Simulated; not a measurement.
AlSb (zinc blende, space group No. 216) at seven volumes, the unnamed program at the PBE level (PAW), scaled uniformly. One row is withheld.

| V (Å³/atom) | P (GPa) | gap on the k-mesh (eV) |
|---|---|---|
| 27.441 | 5.73 | 1.12 |
| 28.346 | ? | ? |
| 29.250 | 1.60 | 1.25 |
| 30.155 | -0.01 | 1.24 |
| 31.060 | -1.37 | 1.05 |
| 31.964 | -2.53 | 0.84 |
| 32.869 | -3.51 | 0.65 |

### Question
Fit the shown pressures and predict the withheld one.

### Answer
P = (3/2)B₀(x^(7/2) − x^(5/2))[1 + (3/4)(B′ − 4)(x − 1)] with x = (V₀/V)^(2/3). Least squares on the six rows gives V₀ = 30.150 Å³/atom, B₀ = 49.3 GPa, B′ = 4.47. At V = 28.346, x = 1.0420 and P = 3.49 GPa. The run itself gave 3.50 GPa.

### Question
Do the same for the gap.

### Answer
A parabola in y = ln(V/V₀) gives E_g = 1.20 + (-3.1)y + (-41)y² eV; at y = -0.0617 that is 1.23 eV. The run gave 1.19 eV, so one smooth curve does not hold; the edges may move to other bands or points.

Space group F-43m (zinc blende). The cell was relaxed with PBE under the symmetry of its start; of distortions, only those at the zone centre were tested. Spin–orbit coupling is left out wherever it is not named.

Potentials: the later of the program's two PAW sets.
